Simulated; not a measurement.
Ge$_{4}$Ir in space group P3_121 (No. 152; Ge on 3a, Ge on 3a, Ge on 6c, Ir on 3b) under volume change, DFT-r²SCAN with PAW potentials, shape and atoms relaxed at each volume.

| V (Å³/atom) | E − E(relaxed) (meV/atom) | P (GPa) |
|---|---|---|
| 15.936 | ___ | ___ |
| 16.462 | 27.2 | 8.82 |
| 16.987 | ___ | ___ |
| 17.512 | 0.0 | 0.00 |
| 18.038 | 5.7 | -3.37 |
| 18.563 | 21.4 | -6.16 |
| 19.089 | 45.5 | -8.47 |

Problem. Complete the blanks.

Solution. 
- 16.987, E − E(relaxed) (meV/atom): 6.4
- 16.987, P (GPa): 4.02
- 15.936, E − E(relaxed) (meV/atom): 65.2
- 15.936, P (GPa): 14.52

Problem. What does a third-order Birch–Murnaghan fit give for V₀, B₀ and B′?

Solution. V₀ = 17.51 Å³/atom, B₀ = 122 GPa, B′ = 5.0.

The workflow started from a Materials Project entry (that database holds measured and hypothetical structures alike); the Crystallography Open Database copy checked does not list it. Its standing as an ambient phase is unchecked. The cell was relaxed with r²SCAN under the symmetry of its start; whether a distortion lowers the energy is not shown. No spin polarisation was allowed. Scalar-relativistic: spin–orbit coupling is off unless named, which matters more the heavier the elements.

Potentials: the later of the program's two PAW sets.
